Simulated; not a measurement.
**Question.** WN in space group P-6m2 (No. 187; W on 1a, N on 1f) is relaxed with the unnamed program at the r²SCAN level (PAW). What lattice parameters of the conventional cell result?

**Answer.** a = 2.850 Å, c = 2.894 Å.

**Question.** Is it a metal or does it have a gap at this level?

**Answer.** No gap at this level.

A made-up cell: these elements were put on the sites of a structure type; the Crystallography Open Database files this formula in space group No. 187, but the cells were not matched. Whether it is the stable phase at ambient conditions was not checked. The cell was relaxed with r²SCAN under the symmetry of its start; its stability against distortions is not shown here. No spin polarisation was allowed. With an odd number of electrons in the cell and no spin polarisation, the count alone makes it a metal. Scalar-relativistic: spin–orbit coupling is off unless named, which matters more the heavier the elements.

Potentials: the later of the program's two PAW sets.
